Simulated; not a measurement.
## How far is this LiBH₄ from the hull?

Computed with DFT PBE, scalar-relativistic, plane waves, PAW. All cells share a 420 eV cutoff and Γ-centred k meshes spaced at most about 0.3 Å⁻¹ (2π included). No spin polarisation.

The zero of energy is the elements' standard structures at the same level (H₂ as a molecule); no fitted shifts are applied.

Temperature and zero-point effects are left out. No dispersion correction is applied, so the spacing and binding between layers, chains or molecules are poorly described (R3m), and this can change margins and order among such cells. With hydrogen, zero-point motion can shift formation energies by some tens of meV/atom.

The competitors are the elements and 6 reference phases of this chemical system (from databases or known types: B5H9, BH3, LiB, LiB3, LiBH4, LiH), relaxed at the same level; some compounds that the Crystallography Open Database lists (B3H4, B3H5, LiB5H5, LiB6H6) aren't among them, so the margin is a lower bound.

The candidate was reached from: LiBH4 type (F-43m) distorted into a subgroup.

```cif
data_structure
_symmetry_space_group_name_H-M 'R3m:H'
_symmetry_Int_Tables_number 160
_cell_length_a 4.1863
_cell_length_b 4.1863
_cell_length_c 10.9440
_cell_angle_alpha 90.000
_cell_angle_beta 90.000
_cell_angle_gamma 120.000
_cell_volume 166.10
loop_
_atom_site_label
_atom_site_type_symbol
_atom_site_symmetry_multiplicity
_atom_site_Wyckoff_symbol
_atom_site_fract_x
_atom_site_fract_y
_atom_site_fract_z
_atom_site_occupancy
Li1 Li 3 a 0.00000 0.00000 0.06828 1
B1 B 3 a 0.33333 0.66667 0.15015 1
H1 H 9 b 0.64477 0.82238 0.19231 1
H2 H 3 a 0.33333 0.66667 0.03798 1
```

Question: Is it stable, and against what?

Answer: Not the lowest form: another structure of the same formula lies lower. Its formation energy is -0.278 eV/atom. The lowest competing phase at this composition is this:

| phase | space group | source | share of atoms | ΔE_f (eV/atom) |
| --- | --- | --- | --- | --- |
| LiBH4 | Pnma (No. 62) | Materials Project | 1.0000 | -0.338 |

The candidate lies 60 meV/atom above this phase. Its margin to the true hull is at least that. The candidate matches no cell in the subsets of the Crystallography Open Database and the Materials Project at hand. Checks: imaginary modes on a 2×2×2 q mesh (to 271i cm⁻¹). So it is a saddle point, neither stable nor metastable. Shaken at random and relaxed again it fell by 41 meV/atom, so it probably isn't a firm minimum.
